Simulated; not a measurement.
# LiTaF6 and its competing phases

Computed with an electronic-structure code, DFT PBE, scalar-relativistic, plane waves, PAW. All cells share a 420 eV cutoff and Γ-centred k meshes spaced at most about 0.3 Å⁻¹ (2π included). No spin polarisation.

The zero of energy is the elements' standard structures at the same level (F₂ as a molecule); no fitted shifts are applied.

All energies are static (0 K, no zero-point motion). Spin–orbit coupling, which can matter for Ta, is left out.

The competitors are the elements and 4 reference phases of this chemical system (from databases or known types: LiF, LiTaF6, TaF3, TaF5), relaxed at the same level; other known phases may be missing.

The candidate was reached from: 6-connected net, bridging atoms on its edges, bridges bent.

```cif
data_structure
_symmetry_space_group_name_H-M 'P-6'
_symmetry_Int_Tables_number 174
_cell_length_a 5.0600
_cell_length_b 5.0600
_cell_length_c 5.1753
_cell_angle_alpha 90.000
_cell_angle_beta 90.000
_cell_angle_gamma 120.000
_cell_volume 114.75
loop_
_atom_site_label
_atom_site_type_symbol
_atom_site_symmetry_multiplicity
_atom_site_Wyckoff_symbol
_atom_site_fract_x
_atom_site_fract_y
_atom_site_fract_z
_atom_site_occupancy
Li1 Li 1 b 0.00000 0.00000 0.50000 1
Ta1 Ta 1 c 0.33333 0.66667 0.00000 1
F1 F 6 l 0.64980 0.71521 0.23494 1
```

Problem. Where does it stand against these competitors?

Solution. Not the lowest form: another structure of the same formula lies lower. Its formation energy is -3.173 eV/atom. The lowest competing phase at this composition is this:

```tsv
phase	space group	source	share of atoms	ΔE_f (eV/atom)
LiTaF6	Fm-3m (No. 225)	Materials Project	1.0000	-3.265
```

The candidate lies 92 meV/atom above this phase. The candidate matches no cell in the subsets of the Crystallography Open Database and the Materials Project at hand. Checks: imaginary modes on a 2×2×1 q mesh (to 47i cm⁻¹). So it is a saddle point, neither stable nor metastable.
